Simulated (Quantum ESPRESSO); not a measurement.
```xyz
12
Lattice="4.9150 0.0000 0.0000 -1.5728 6.8779 0.0000 -1.5076 -3.4278 6.0349" Properties=species:S:1:pos:R:3 pbc="T T T"
O      0.6072     4.5791     3.9480
O      3.5212     0.8648     2.1997
O      2.9750     6.6400     0.0205
O      1.2780     5.3101     1.5069
O      2.5200     2.7907     3.6831
O      0.0612     2.0115     4.1273
O      0.4124    -1.0131     2.3989
O     -0.5041     3.3531     1.9384
Si    -1.0709     2.2257     2.9788
Si     4.0648    -0.4992     1.5341
Si     1.1757     3.1419     4.4827
Si     0.0543     4.8056     2.4291
```

The geometry is that of Materials Project entry mp-556985, symmetrised and not relaxed again.

Q: What does PBEsol (pw.x of Quantum ESPRESSO, ONCV potentials, no spin-orbit coupling) give for the electronic structure near the Fermi level?

A: The PBEsol gap is direct, 5.84 eV at Γ. 

This is not the ordinary phase of the substance.
